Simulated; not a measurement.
Sb$_{2}$Mo:
```yaml
crystal:
  lattice:
    - [1.71227, -6.43660, 0.00000]
    - [1.71227, 6.43660, 0.00000]
    - [0.00000, 0.00000, 5.93854]
  atoms:
    - { symbol: Mo, position: [0.90191, 0.09809, 0.50006] }
    - { symbol: Mo, position: [0.09809, 0.90191, 0.00006] }
    - { symbol: Sb, position: [0.56074, 0.43926, 0.36025] }
    - { symbol: Sb, position: [0.43926, 0.56074, 0.86025] }
    - { symbol: Sb, position: [0.29229, 0.70771, 0.21470] }
    - { symbol: Sb, position: [0.70771, 0.29229, 0.71470] }
```

Relaxed with r²SCAN. Special points in fractions of this cell's reciprocal vectors: Γ (0.000, 0.000, 0.000); Y (-0.500, 0.500, 0.000); C0 (-0.268, 0.732, 0.000); Σ0 (0.268, 0.268, 0.000); Z (0.000, 0.000, 0.500); A0 (0.268, 0.268, 0.500); E0 (-0.268, 0.732, 0.500); T (-0.500, 0.500, 0.500); S (0.000, 0.500, 0.000); R (0.000, 0.500, 0.500).

Question: List the band energies nearest the Fermi level at these points for the unnamed program at the r²SCAN level (PAW).

Answer: In eV from the Fermi level; about four levels below and three above (degenerate sets whole), none deeper than 8.9 eV; points with the same levels are listed once.

```tsv
k	below	above
Γ	-1.13 -1.04 -0.86 -0.46	0.20 0.26 1.80
Y	-1.22 -0.39 -0.17 -0.09	0.06 0.44 0.62
C0	-2.63 -1.77 -1.25 -0.16	1.25 1.35 1.52
Z	-0.62 -0.62 -0.18 -0.18	0.26 0.26 3.02 3.02
A0	-2.10 -2.10 -0.89 -0.89	1.41 1.41 1.74 1.74
T	-1.41 -1.41 -0.61 -0.61	0.34 0.34 2.35 2.35
S	-2.47 -2.41 -0.95 -0.16	0.83 1.43 1.63
R	-1.99 -1.99 -0.77 -0.77	1.14 1.14 1.83 1.83
```

Space group Cmc2_1. The start of the workflow was typed in or built on a structure type; neither database checked (COD, Materials Project) lists it. Whether it is the stable phase at ambient conditions was not checked. The r²SCAN relaxation kept the symmetry of its start; whether a distortion lowers the energy is not shown. The run is not spin-polarised. The volume moved by -16 % from the start of the relaxation. Spin–orbit coupling is left out wherever it is not named.

Potentials: the earlier of the program's two PAW sets. The files were generated under PBE; for other functionals the program regenerates the frozen cores, and for LDA and PBEsol the local potential too.
